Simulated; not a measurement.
PbSe in space group P-6m2 (No. 187; Pb on 1a, Se on 1f) at seven volumes, DFT-LDA with PAW potentials, shape and atoms relaxed at each. One row is withheld.

```tsv
V (Å³/atom)	P (GPa)
25.193	5.54
26.023	3.43
26.854	1.62
27.685	0.00
28.515	?
29.346	-2.63
30.176	-3.61
```

Problem. Fit the shown pressures and predict the withheld one.

Solution. P = (3/2)B₀(x^(7/2) − x^(5/2))[1 + (3/4)(B′ − 4)(x − 1)] with x = (V₀/V)^(2/3). Least squares on the six rows gives V₀ = 27.686 Å³/atom, B₀ = 49.5 GPa, B′ = 3.66. At V = 28.515, x = 0.9805 and P = -1.38 GPa. The run itself gave -1.44 GPa.

A made-up cell: these elements were put on the sites of a structure type; neither database checked (COD, Materials Project) lists it. It is not the phase usual at ambient conditions (space group No. 225). The LDA relaxation kept the symmetry of its start; of distortions, only those at the zone centre were tested, and one optical mode there is imaginary (37i cm⁻¹ at zero pressure), so the cell is a saddle point held by symmetry. Spin–orbit coupling is left out wherever it is not named.

Potentials: the later of the program's two PAW sets.
